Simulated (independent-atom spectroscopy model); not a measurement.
Model calculation of the specular X-ray reflectivity by Parratt recursion with Névot-Croce roughness and Henke factors; no beam divergence or background; θ is the grazing angle of incidence, not 2θ. Photon energy 17479.3 eV (λ = 0.7093 Å).

Q: A film of Bi₂Se₃ lies on Si (density 2.33 g/cm³, roughness 0.71 nm). What thickness, density and surface roughness give this curve?

(θ (°), log₁₀ R): (0.070, -0.05), (0.090, -0.08), (0.110, -0.11), (0.130, -0.19), (0.150, -0.46), (0.170, -1.31), (0.190, -1.22), (0.210, -1.45), (0.230, -2.17), (0.250, -2.07), (0.270, -1.94), (0.290, -2.26), (0.310, -2.89), (0.330, -2.65), (0.350, -2.50), (0.370, -2.74), (0.390, -3.30), (0.410, -3.23), (0.430, -2.99), (0.450, -3.10), (0.470, -3.54), (0.490, -3.77), (0.510, -3.47), (0.530, -3.44), (0.550, -3.73), (0.570, -4.15), (0.590, -3.96), (0.610, -3.81), (0.630, -3.95), (0.650, -4.33), (0.670, -4.44), (0.690, -4.22), (0.710, -4.22), (0.730, -4.48), (0.750, -4.77), (0.770, -4.66), (0.790, -4.55), (0.810, -4.67), (0.830, -4.96), (0.850, -5.06), (0.870, -4.93), (0.890, -4.94), (0.910, -5.13), (0.930, -5.35), (0.950, -5.32), (0.970, -5.26), (0.990, -5.35), (1.010, -5.56), (1.030, -5.66), (1.050, -5.61)

A: The curve was made with thickness 22.1 nm, density 5.87 g/cm³ and roughness 0.47 nm. In a fit the fringe spacing fixes the thickness, the fringe contrast, and the critical angle where the film's is the higher one, the density, and the decay at high angle the roughness. Three successive clear minima on this grid, from 0.85° to 1.03°, give λ/(2Δsin θ) ≈ 23 nm without a refraction correction.
